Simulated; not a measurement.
**Question.** RbBr (CsCl type, space group No. 221) is relaxed with PBE (plane waves, PAW). What lattice parameters of the conventional cell result?

**Answer.** a = 4.197 Å.

**Question.** Is it a metal or does it have a gap at this level?

**Answer.** A gap of 3.92 eV, indirect.

Space group Pm-3m (CsCl type). The first step of the workflow began from a Materials Project structure, measured or hypothetical; the Crystallography Open Database copy checked does not list it. COD files the formula under space group No. 225, so this cell is another polymorph or a model. Its standing as an ambient phase is unchecked. The cell was relaxed with PBE under the symmetry of its start; whether a distortion lowers the energy is not shown. Scalar-relativistic: spin–orbit coupling is off unless named, which matters more the heavier the elements.

Potentials: the later of the program's two PAW sets.
